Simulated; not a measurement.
CaF2 (fluorite, Fm-3m) under volume change, PBEsol (plane waves, PAW), scaled uniformly.

```csv
V (Å³/atom),E − E(relaxed) (meV/atom),P (GPa),gap on the k-mesh (eV)
12.076,34.5,10.10,7.84
12.474,14.4,6.15,7.64
12.872,3.4,2.82,7.45
13.271,0.0,0.00,7.26
13.669,[?],[?],[?]
14.067,11.6,-4.41,6.93
14.465,[?],[?],[?]
```

**Question.** Fill in the missing entries.

**Answer.** 
- 13.669, E − E(relaxed) (meV/atom): 3.1
- 13.669, P (GPa): -2.39
- 13.669, gap on the k-mesh (eV): 7.09
- 14.465, E − E(relaxed) (meV/atom): 24.8
- 14.465, P (GPa): -6.13
- 14.465, gap on the k-mesh (eV): 6.78

**Question.** What does a third-order Birch–Murnaghan fit give for V₀, B₀ and B′?

**Answer.** V₀ = 13.27 Å³/atom, B₀ = 86.4 GPa, B′ = 4.5.

**Question.** How does the gap respond to pressure near equilibrium?

**Answer.** dE_g/d ln V ≈ -5.9 eV, so dE_g/dP = −(dE_g/d ln V)/B₀ ≈ 68 meV/GPa (for the gap sampled on this mesh).

Symmetry was held in the PBEsol relaxation.

Potentials: the earlier of the program's two PAW sets. The files were generated under PBE; for other functionals the program regenerates the frozen cores, and for LDA and PBEsol the local potential too.
